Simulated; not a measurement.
# YBi$_{2}$IN$_{4}$: settings compared

Launch command:

```bash
dft run input.yaml --threads 1 --pin off --max-ram 2560MiB --backend cpu --events-out ev --progress --plain --runs-dir out
```

Input:

```yaml
crystal:
  lattice:
    - [3.881067, 0.0, 0.0]
    - [0.0, 3.881067, 0.0]
    - [0.0, 0.0, 9.511238]
  atoms:
    - { symbol: Bi, position: [0.5, 0.5, 0.7414] }
    - { symbol: Bi, position: [0.5, 0.5, 0.2586] }
    - { symbol: "Y", position: [0.0, 0.0, 0.0] }
    - { symbol: I, position: [0.0, 0.0, 0.5] }
    - { symbol: "N", position: [0.5, 0.0, 0.858] }
    - { symbol: "N", position: [0.0, 0.5, 0.858] }
    - { symbol: "N", position: [0.5, 0.0, 0.142] }
    - { symbol: "N", position: [0.0, 0.5, 0.142] }
  symmetry: { tolerance: 0.0003 }
kpoints:
  mp_grid: { grid: [5, 5, 2], shift: [0, 0, 0] }
magnetization:
  spin_polarized: false
scf:
  occupations: { method: fermi_dirac, width: 0.0432 }
hamiltonian:
  pseudopotentials: { kind: paw }
  xc: pbesol
basis:
  ecutwfc: 420
output:
  forces: true
  stress: true
  eigenvalues: true
```

Origin of the cell: a known structure type with other elements, at an estimated volume, so it need not be a known compound.

Output of this run (shortened):

```
Pseudopotentials: kind: paw
Pseudopotential: Bi, paw, valence charge 15, recommended cutoff 420 eV (normal), Bi.paw
Pseudopotential: Y, paw, valence charge 11, recommended cutoff 420 eV (normal), Y.paw
Pseudopotential: I, paw, valence charge 17, recommended cutoff 420 eV (normal), I.paw
Pseudopotential: N, paw, valence charge 5, recommended cutoff 420 eV (normal), N.paw
Functional definition: PBEsol
  exchange = pbesol_x
  correlation = pbesol_c
Crystal: 8 atoms, lattice volume = 143.265 Å³
Basis set: ecut = 420 eV, 2823 PW (Γ), exchange–correlation on 54×54×128 points (8 copies of the dense FFT grid, shifted against one another)
Bands: 47, of which v1, the nominal top of the filled ones, is band 39 counted from 1 (38 counted from 0)
Symmetry: 16 space group operations
Space group: P4/mmm (ITA 123), of the structure as read, at distance tolerance 1.6e-3 Å
k-points: 12 of 50
[… 12 lines left out …]
Initial density: superposition of atomic densities (neutral atoms: chi_scale 0, normalization atom), corrected by the library's trained network
Functional: x = pbesol(κ = 0.804, μ = 0.123457), c = pbesol(β = 0.046)
SCF iter   1: F=—  HF=-37222.763842 eV  Δρ=1.50e-2  dr2=4.98e-1  defer=4
SCF iter   2: F=—  HF=-37222.687860 eV  Δρ=5.35e-3  dr2=6.17e-2  defer=18
SCF iter   3: F=—  HF=-37222.678094 eV  Δρ=9.60e-4  dr2=1.01e-3  defer=20
SCF iter   4: F=—  HF=-37222.678279 eV  Δρ=2.21e-4  dr2=8.51e-5  defer=8
SCF iter   5: F=—  HF=-37222.678295 eV  Δρ=7.28e-5  dr2=5.81e-6  defer=8
SCF iter   6: F=—  HF=-37222.678296 eV  Δρ=1.96e-5  dr2=1.10e-6  defer=8
SCF iter   7: F=—  HF=-37222.678296 eV  Δρ=5.97e-6  dr2=1.86e-7  defer=8
SCF iter   8: F=-37222.678296 eV  HF=-37222.678296 eV  Δρ=1.68e-6  dr2=5.01e-9
SCF 1 converged in 8 iterations: F = -37222.678296 eV  dr2 = 5.01e-9
SCF converged after 8 iterations
Free energy (F): -37222.678296 eV
Harris-Foulkes:  -37222.678296 eV  (|F-HF|=1.89e-10)
Internal energy: -37222.630472 eV  (E = F + TS)
E sigma→0 (E₀):  -37222.654384 eV
Entropy (-TS):   -0.047824 eV (-5.978 meV/atom)
Fermi energy:    9.835170 eV
--- Per-component energies (eV) ---
  E_band       = -533.293124
  E_kinetic    = 1613.628134
  E_local      = -5843.112764  (includes V_loc(G=0)·N_el)
  E_nonlocal   = 1281.394383
  E_hartree    = 2228.700395
  E_xc         = -836.002586
  E_vxc        = -917.063393  (∫ρ·V_xc dr)
  E_paw        = -29020.353995  (= ΣΔE_a)
  E_vpaw       = -1125.539880  (= ΣTr[D̂ρ^β])
  E_aug_tail   = -0.000588  (compensation charges beyond the density's cutoff)
  E_ewald      = -6647.736264
  E_core_change = 0.852815  (= ΣΔE_core)
  E_smearing   = -0.047824  (= −TS)
  Σ components = -37222.678296   (vs F -37222.678296, Δ=0.00e0)
--- Forces (eV/Å), atoms counted from 1 ---
  atom   1  Bi     0.000000     0.000000    -0.452874
  atom   2  Bi     0.000000     0.000000     0.452874
  atom   3  Y     -0.000000    -0.000000     0.000000
  atom   4  I     -0.000000     0.000000     0.000000
  atom   5  N      0.000000     0.000000    -0.182759
  atom   6  N      0.000000     0.000000    -0.182759
  atom   7  N      0.000000     0.000000     0.182759
  atom   8  N      0.000000     0.000000     0.182759
  max |Σ_I F_I| component: 5.55e-17 eV/Å
--- Stress (GPa, compression-positive) ---
        4.985381       0.000000       0.000000
        0.000000       4.985381       0.000000
        0.000000       0.000000       4.507340
  P = ⅓ Tr σ = 4.8260 GPa (48.260 kbar)
```

The same input was run again with these changes:

1. `scf.occupations.width` 0.0432 → 0.05
2. `scf.mixing.preconditioner` default → kerker
3. `hamiltonian.pseudopotentials` { kind: paw } → { kind: paw, source: jth }; `kpoints.mp_grid.grid` [5, 5, 2] → [4, 4, 2]; `accuracy` default → high
4. `crystal.lattice` scaled; `scf.max_iter` default → 60

```csv
run,end,SCF iterations,P (GPa),max force component (eV/Å),gap on mesh (eV),moment (μB),ΔE(σ→0) (meV/atom)
base,converged,8,4.83,0.453,none,–,0
1,converged,9,4.85,0.456,none,–,0.11
2,converged,9,4.83,0.453,none,–,0.00
3,input refused,0,–,–,–,–,–
4,converged,9,1093.03,56.758,none,–,–
```

Energies are compared only where functional, datasets, charge and starting cell are the same.

Not properties of the system: run 4 (a lattice far too small).

Caveats of the base run: no spin, though holes on the anions or broken bonds may carry moments; no spin-orbit coupling, though heavy elements are present; the k mesh is coarse if the cell is a metal.

The base run ran for 3.8 s on 1 thread of Intel(R) Xeon(R) Platinum 8488C (Sapphire Rapids) (shared host), peak memory 0.5 GiB, from the program's own first density.
